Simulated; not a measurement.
## Stress against strain in Mg

```
CELL_PARAMETERS angstrom
-1.47650 1.47650 1.47650
1.47650 -1.47650 1.47650
1.47650 1.47650 -1.47650
ATOMIC_POSITIONS crystal
Mg 0.00000 0.00000 0.00000
```

The conventional cell has a = 2.953 Å, b = 2.953 Å, c = 2.953 Å, α = 90.00°, β = 90.00°, γ = 90.00°. Mg (atom 1) is surrounded by 8 Mg at 2.56 Å.

The geometry is COD entry 1538898, unchecked; take it as a test cell.

These are results of DFT, LDA, all-electron LAPW, scalar-relativistic, not measurements.

Sampling and basis: a Γ-centred 19×19×19 k mesh, Fermi–Dirac smearing of 0.03 eV, basis error target 0.5 meV/atom, no spin polarisation.

The strain is applied along the Cartesian axes of the cell as listed (γ is the engineering shear, twice εxy = εyz = εzx). Fractional coordinates are held (clamped ions).

σ is the change of stress from the unstrained cell, whose pressure is 55.6 GPa (positive in compression); in σ tension is positive, so slopes are stress–strain coefficients at that pressure. In a metal the k mesh adds noise.

Only quantities that a quadratic follows smoothly over the whole series are listed; rougher ones are left out.

```csv
γ,σxy (GPa)
-0.0200,-2.52
-0.0100,-1.31
0.0000,0.00
0.0200,2.47
```

Fit the series and read off the stiffness at zero strain.

Least-squares fits y = p0 + p1 x + p2 x² to the rows give σxy (GPa): p1 = 125, p2 = -11. So C44 (clamped ions) = 125 GPa.

One run, at γ = 0.0100, is withheld. Predict its row.

The fits give 1.23; the run gave 1.25.

Run times: 5 timed runs behind this took 7.2 to 23 s of wall time each (median 22 s), on one thread of Arm Neoverse V1 or Intel Xeon Platinum 8488C (Sapphire Rapids). Launch command: `dft run input.yaml --threads 1 --pin off --max-ram 3072MiB --backend cpu --events-out ev --progress --plain --runs-dir out`. The hosts were shared, so the times are rough. The program was a development build.
